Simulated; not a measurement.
This input for PaS (antiNiAs structure) was spoiled on purpose:

```yaml
crystal:
  lattice:
    - [3.594432798609, 0.0, 0.0]
    - [-1.797216399305, 3.112870115792, 0.0]
    - [0.0, 0.0, 7.0816458118]
  atoms:
    - { symbol: Pa, position: [0.3333333333333, 0.6666666666667, 0.25], spin: 2.0 }
    - { symbol: Pa, position: [0.6666666666667, 0.3333333333333, 0.75], spin: 2.0 }
    - { symbol: S, position: [0.0, 0.0, 0.0] }
    - { symbol: S, position: [0.0, 0.0, 0.5] }
basis:
  ecutwfc: 420
  ecutrho_ratio: 4
kpoints:
  mp_grid: { grid: [10, 10, 6] }
hamiltonian:
  xc: lda
scf:
  occupations: { method: fermi_dirac, width: 0.3 }
  n_extra_bands: 0
  max_iter: 100
output:
  forces: true
  stress: true
magnetization:
  spin_polarized: true
```

Launched as:
```sh
dft run input.yaml --threads 4 --pin off --max-ram 4096MiB --backend cpu --events-out ev --progress --plain --runs-dir out
```

**Question.** What is wrong with it?

**Answer.** Too few bands. Against the sound input: scf.n_extra_bands: 0; scf.occupations: {"method": "gaussian", "width": 0.05} → {"method": "fermi_dirac", "width": 0.3} (the cap on iterations is only a precaution).

What the program printed:

```
Error: inconsistent input (scf.n_extra_bands): n_bands = 19 cannot host the net starting moment |Σ_I m_I| = 4.0000 μB: with N_el = 38 the majority spin channel must hold (N_el + |M|)/2 = 21.0000 electrons at no more than one per band — at least 21 bands (19 bands cap the reachable moment at 2·n_bands − N_el = 0.0000 μB); raise scf.n_extra_bands until at least 21 bands are solved (omitted, it auto-derives to 37)
```

The input was refused before any iteration.  The run before the change (LDA, 420 eV, 10×10×6 mesh) gave:

| run | P (GPa) | gap on the mesh (eV) | cell moment (μB) | largest force component (eV/Å) |
| --- | --- | --- | --- | --- |
| sound | 0.0 | metal | 0.00 | 0.000 |

The two runs also differ in their start: the sound one had the moments 0.05, 0.05, 0.00, 0.00 μB typed, and went on from the state of an earlier run.

This is a trial structure: such lanthanide and actinide compounds mostly take the rock-salt structure.

Of that run: The run wasn't fully tested for a lower electronic state. The starting moments died out; a magnetic state reached from other starts isn't excluded.
